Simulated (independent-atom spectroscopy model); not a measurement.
Simulated for a thin foil from relativistic binary-encounter-Bethe cross sections with tabulated yields, Coster-Kronig feeding and branching; no absorption or detector response. Only a fixed set of main lines is modelled (Kα, Kβ; from Sc Lℓ, Lη, Lα, Lβ1-4,6,15, Lγ1-3; from Gd Mα and Mβ, which are rough), and Siegbahn partners within 80 eV are merged at their weighted mean. Lines under 0.5 % are left out. Conditions: 200 keV beam, spectrum up to 10 keV.

Question: Which composition gives this spectrum?

```
energy (keV)  relative intensity
       0.525               100.0
       0.811                 6.0
       0.831                 1.4
       0.929                97.1
       0.949                24.9
       1.022                 4.9
       1.582                56.1
       1.633                15.6
       3.954                 2.3
       4.331                0.74
       4.465                60.0
       4.827                26.7
       4.897                10.5
       4.994                0.52
       5.157                 9.5
       5.531                 4.3
       5.804                 2.4
       6.753                 1.4
       7.650                31.3
       8.041                92.7
       8.607                 2.6
       8.709                13.5
       8.847                 3.4
       8.905                12.4
       9.048                 5.4
```

In this model the signal per atom, relative to the largest, is 0.297 for the peak at 0.525, 0.577 for the peak at 0.929, 1.00 for the peak at 1.582, 0.535 for the peak at 4.465.

A. Ba₂Lu₃Cu₆O₇
B. Ba₂LuCu₃O₆
C. Ba₂Lu₂Cu₃O₅
D. Ba₂Lu₂CuO₁₂

Answer: B. Assignments: 0.525 O Kα1,2, 0.811 Cu Lℓ, 0.831 Cu Lη, 0.929 Cu Lα1,2, 0.949 Cu Lβ1, 1.022 Cu Lβ3,4, 1.582 Lu Mα1,2, 1.633 Lu Mβ, 3.954 Ba Lℓ, 4.331 Ba Lη, 4.465 Ba Lα1,2, 4.827 Ba Lβ1, 4.897 Ba Lβ3,4, 4.994 Ba Lβ6, 5.157 Ba Lβ2,15, 5.531 Ba Lγ1, 5.804 Ba Lγ2,3, 6.753 Lu Lℓ, 7.650 Lu Lα1,2, 8.041 Cu Kα1,2, 8.607 Lu Lβ4, 8.709 Lu Lβ1, 8.847 Lu Lβ3, 8.905 Cu Kβ1,3, 9.048 Lu Lβ2,15. Intensity over signal per atom gives O 100.0/0.297 ≈ 340, Cu 97.1/0.577 ≈ 170, Lu 56.1/1.00 ≈ 56, Ba 60.0/0.535 ≈ 110, in the ratio 6 : 3 : 1 : 2.
